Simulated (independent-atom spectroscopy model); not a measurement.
# X-ray reflectivity of TiSi₂ / InP

Simulated: specular X-ray reflectivity by Parratt recursion with Névot-Croce roughness and Henke factors; no beam divergence or background; θ is the grazing angle of incidence, not 2θ. Photon energy 8047.8 eV; layers from the top.

```
layer  density (g/cm³)  thickness (nm)  roughness of its top (nm)
TiSi₂             3.91            7.19                       0.58
  InP             4.81       substrate                       0.19
```

| θ (°) | log₁₀ R |
| --- | --- |
| 0.1 | -0.02 |
| 0.15 | -0.03 |
| 0.2 | -0.05 |
| 0.25 | -0.08 |
| 0.3 | -0.36 |
| 0.35 | -1.19 |
| 0.4 | -1.69 |
| 0.45 | -2.00 |
| 0.5 | -2.19 |
| 0.55 | -2.32 |
| 0.6 | -2.44 |
| 0.65 | -2.57 |
| 0.7 | -2.71 |
| 0.75 | -2.87 |
| 0.8 | -3.06 |
| 0.85 | -3.26 |
| 0.9 | -3.46 |
| 0.95 | -3.66 |
| 1 | -3.80 |
| 1.05 | -3.89 |
| 1.1 | -3.93 |
| 1.15 | -3.96 |
| 1.2 | -4.00 |
| 1.25 | -4.06 |
| 1.3 | -4.16 |
| 1.35 | -4.28 |
| 1.4 | -4.44 |
| 1.45 | -4.63 |
| 1.5 | -4.85 |
| 1.55 | -5.06 |
| 1.6 | -5.21 |
| 1.65 | -5.25 |
| 1.7 | -5.22 |
| 1.75 | -5.19 |
| 1.8 | -5.18 |
| 1.85 | -5.21 |
| 1.9 | -5.29 |
| 1.95 | -5.40 |
| 2 | -5.57 |
| 2.05 | -5.80 |

The reflectivity stays below one half from 0.3° on. Away from its ends the grid shows 1 minimum deeper than 0.02 in log₁₀ R, and log₁₀ R is -5.8 at 2.05°.
